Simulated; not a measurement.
Relaxed-ion elastic tensor of MgSe (wurtzite, P6_3mc) in GPa (Voigt order), plane-wave PAW PBEsol; density 3.28 g/cm³, 26.15 Å³ per atom.

```tsv
	1	2	3	4	5	6
1	68.7	40.6	35.3	0.0	0.0	0.0
2	40.6	68.7	35.3	0.0	0.0	0.0
3	35.3	35.3	67.6	0.0	0.0	0.0
4	0.0	0.0	0.0	13.7	0.0	0.0
5	0.0	0.0	0.0	0.0	13.7	0.0
6	0.0	0.0	0.0	0.0	0.0	14.0
```

**Question.** Is the crystal mechanically stable?

**Answer.** Yes: the smallest eigenvalue of C is 13.7 GPa.

**Question.** Work out the Voigt, Reuss and Hill averages.

**Answer.** K_V = 47.5, K_R = 47.4, K_H = 47.5; G_V = 14.5, G_R = 14.4, G_H = 14.5 GPa.

**Question.** Give Young's modulus, Poisson's ratio, Pugh's ratio and the universal anisotropy index.

**Answer.** E = 9KG/(3K + G) = 39.4 GPa; ν = 0.36; K/G = 3.28 (ductile by the Pugh limit of 1.75); A_U = 5G_V/G_R + K_V/K_R − 6 = 0.04.

**Question.** Estimate the sound speeds and the Debye temperature.

**Answer.** v_l = √((K + 4G/3)/ρ) = 4510 m/s, v_t = √(G/ρ) = 2100 m/s, mean 2370 m/s; Θ = (h/k)(3n/4πV)^(1/3) v_m = 237 K.

**Question.** How much does each axis shrink under pressure?

**Answer.** Linear compressibilities β_i = Σ_j S_ij (j = 1 to 3): x 6.6, y 6.6, z 7.9 per TPa.

The first step of the workflow began from a Materials Project structure, measured or hypothetical; the Crystallography Open Database copy checked does not list it. COD files the formula under space group No. 225. Its standing as an ambient phase is unchecked. The cell was relaxed with PBEsol under the symmetry of its start; its stability against distortions is not shown here.

Potentials: the earlier of the program's two PAW sets. The files were generated under PBE; for other functionals the program regenerates the frozen cores, and for LDA and PBEsol the local potential too.
